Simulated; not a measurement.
Computed with DFT PBE, scalar-relativistic, plane waves, PAW. Settings: cutoff 420 eV, Γ-centred meshes spaced at most about 0.3 Å⁻¹ (2π included), Gaussian smearing. No spin polarisation.

Formation energies are uncorrected and refer to the elements' standard structures at the same level.

Temperature and zero-point effects are left out. Kohn–Sham gaps at this level usually fall short of measured ones. The reference form of Se is held partly by dispersion forces, which this level lacks.

The competitors are the elements and 15 reference phases of this chemical system (from databases or known types, among them CdSe, CdSe2, Mg15Cd, Mg2Cd, Mg3Cd, Mg5Cd, Mg5Se, Mg7Cd), relaxed at the same level; other known phases may be missing.

Problem. Find a crystal containing Mg, Cd and Se that lies within 0.1 eV/atom of the hull of database phases or under it, with a gap near 2.0 eV.

Solution. Mg5CdSe6, space group P-4m2 (No. 115), at -1.150 eV/atom against the elements, with a gap of 2.00 eV on its mesh. Mg on a site of symmetry 2mm is surrounded by 4 Se at 2.60 Å; Mg on a second site of symmetry 2mm is surrounded by 4 Se at 2.59–2.60 Å; Cd is surrounded by 4 Se at 2.67 Å; around Se on its first site lie 4 Mg at 2.60 Å; 3 more sites not described.

```cif
data_structure
_symmetry_space_group_name_H-M 'P 1'
_symmetry_Int_Tables_number 1
_cell_length_a 4.2701
_cell_length_b 4.2701
_cell_length_c 18.0273
_cell_angle_alpha 90.000
_cell_angle_beta 90.000
_cell_angle_gamma 90.000
_cell_volume 328.70
loop_
_atom_site_label
_atom_site_type_symbol
_atom_site_fract_x
_atom_site_fract_y
_atom_site_fract_z
_atom_site_occupancy
Mg1 Mg 0.00000 0.00000 0.66459 1
Mg2 Mg 0.50000 0.50000 0.82922 1
Mg3 Mg 0.50000 0.50000 0.17078 1
Mg4 Mg 0.00000 0.00000 0.33541 1
Mg5 Mg 0.50000 0.50000 0.50000 1
Cd1 Cd 0.00000 0.00000 0.00000 1
Se1 Se 0.50000 0.00000 0.74691 1
Se2 Se 0.00000 0.50000 0.91085 1
Se3 Se 0.50000 0.00000 0.08915 1
Se4 Se 0.00000 0.50000 0.25310 1
Se5 Se 0.50000 0.00000 0.41771 1
Se6 Se 0.00000 0.50000 0.58229 1
```

The lowest competing mixture:

| phase | space group | source | share of atoms | ΔE_f (eV/atom) |
| --- | --- | --- | --- | --- |
| CdSe | F-43m (No. 216) | Materials Project | 0.1667 | -0.633 |
| MgSe | P6_3mc (No. 186) | Materials Project | 0.8333 | -1.261 |

The candidate lies 6 meV/atom above it. The candidate matches no cell in the subsets of the Crystallography Open Database and the Materials Project at hand. Such a margin is small enough for a metastable phase. Whether it is a true minimum wasn't tested by phonons. Other answers may fit too; this one was computed.
